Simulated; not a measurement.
ZnGeP2 (chalcopyrite)

```cif
data_Ge4P8Zn4
_chemical_formula_sum 'Zn4 Ge4 P8'
_space_group_name_H-M_alt 'I-42d'
_space_group_IT_number 122
_space_group_name_Hall 'I -4 2bw'
_cell_length_a 5.42427
_cell_length_b 5.42427
_cell_length_c 10.70938
_cell_angle_alpha 90.000
_cell_angle_beta 90.000
_cell_angle_gamma 90.000
loop_
_atom_site_label
_atom_site_type_symbol
_atom_site_symmetry_multiplicity
_atom_site_Wyckoff_symbol
_atom_site_fract_x
_atom_site_fract_y
_atom_site_fract_z
_atom_site_occupancy
Zn1 Zn 4 a 0.00000 0.00000 0.00000 1
Ge1 Ge 4 b 0.00000 0.00000 0.50000 1
P1 P 8 d 0.25000 0.24834 0.37500 1
```
(The calculation used a cell of 8 atoms; values per cell refer to that cell.)

E(V) scan at fixed shape, V₀ the volume above. The atoms relax within the cell's symmetry.

These are PBEsol (plane waves to 420 eV, PAW, scalar-relativistic) values and carry that method's errors. k mesh 9×9×9 (Γ-centred), Fermi-Dirac smearing 0.05 eV. The energy includes the smearing's −TS. With the shape held, the modulus is that of even scaling; a crystal free to change shape is softer. Relaxed ZnGeP2 has the space group of a phase filed in the COD or a table of measured cells, and wasn't matched to it further. ZnGeP2 was relaxed with its symmetry unable to fall. ΔE is measured from the relaxed starting cell.

```json
[
 {"V (Å³/atom)": "17.724", "ΔE (meV/atom)": "62.2"},
 {"V (Å³/atom)": "18.217", "ΔE (meV/atom)": "33.2"},
 {"V (Å³/atom)": "18.709", "ΔE (meV/atom)": "14.1"},
 {"V (Å³/atom)": "19.201", "ΔE (meV/atom)": "3.4"},
 {"V (Å³/atom)": "19.694", "ΔE (meV/atom)": "0.0"},
 {"V (Å³/atom)": "20.186", "ΔE (meV/atom)": "3.1"},
 {"V (Å³/atom)": "20.678", "ΔE (meV/atom)": "11.7"},
 {"V (Å³/atom)": "21.171", "ΔE (meV/atom)": "25.2"},
 {"V (Å³/atom)": "21.663", "ΔE (meV/atom)": "42.9"}
]
```

Question: What is the fitted pressure derivative B₀′?

Answer: 4.5.

Question: What bulk modulus at fixed cell shape B₀ follows from a third-order Birch-Murnaghan fit?

Answer: 83.2 GPa. Check by three points about V = 19.694 Å³/atom, step 0.492: d²E/dV² ≈ (3.4 − 2·0.0 + 3.1) meV / 0.492² = 0.0268 eV/Å⁶, and V·d²E/dV² × 160.2 = 84.6 GPa.

(A scan under strain: stresses follow from slopes of the energy per volume, elastic moduli from its curvatures.)
